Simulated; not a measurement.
An input:

Input:
```yaml
crystal:
  lattice:
    - [0.0, 5.045776096, 5.045776096]
    - [5.045776096, 0.0, 5.045776096]
    - [5.045776096, 5.045776096, 0.0]
  atoms:
    - { symbol: Rb, position: [0.75, 0.75, 0.75] }
    - { symbol: Rb, position: [0.25, 0.25, 0.25] }
    - { symbol: Li, position: [0.5, 0.5, 0.5] }
    - { symbol: In, position: [0.0, 0.0, 0.0] }
    - { symbol: Cl, position: [0.7512647371, 0.2487352629, 0.2487352629] }
    - { symbol: Cl, position: [0.2487352629, 0.7512647371, 0.7512647371] }
    - { symbol: Cl, position: [0.2487352629, 0.7512647371, 0.2487352629] }
    - { symbol: Cl, position: [0.7512647371, 0.2487352629, 0.7512647371] }
    - { symbol: Cl, position: [0.2487352629, 0.2487352629, 0.7512647371] }
    - { symbol: Cl, position: [0.7512647371, 0.7512647371, 0.2487352629] }
kpoints:
  mp_grid: { grid: [5, 5, 5] }
  band_path:
    path:
      - [[0.0, 0.0, 0.0], [0.5, 0.0, 0.5], [0.625, 0.25, 0.625]]  # Γ-X-U
      - [[0.375, 0.375, 0.75], [0.0, 0.0, 0.0], [0.5, 0.5, 0.5], [0.5, 0.25, 0.75], [0.5, 0.0, 0.5]]  # K-Γ-L-W-X
      - [VBM, CBM]
    npoints: 18
basis: { xc_grid: 2 }
hamiltonian:
  xc: pbesol
  pseudopotentials: { kind: paw }
scf:
  n_extra_bands: 20
  convergence: { dr2_threshold: 0.0000000001 }
  occupations: { method: fixed }
checkpoint: { write: static.run }
output:
  forces: true
  stress: true
  eigenvalues: true
  cutoff_correction: 700 eV
  dos:
    e_range: [-15.0, 12.0]
    de: 0.05
    nscf_kmesh: { grid: [7, 7, 7] }
    projected: { site_lists: { cell: [Cl, In, Li, Rb] } }
```

Question: How many symmetry operations and irreducible k-points will the run report?

Answer: 48 operations, 10 of 125 k-points.

Question: With a cutoff of 420 eV, how many plane waves at Γ?

Answer: 5029.

It took around 90 core-seconds (rough) on shared server cores.

Space group Fm-3m. The workflow started from a Materials Project entry (that database holds measured and hypothetical structures alike); the Crystallography Open Database copy checked does not list it. Whether it is the stable phase at ambient conditions was not checked. Symmetry was held in the PBEsol relaxation; whether a distortion lowers the energy is not shown.

Potentials: the later of the program's two PAW sets.

The program is a plane-wave DFT code.
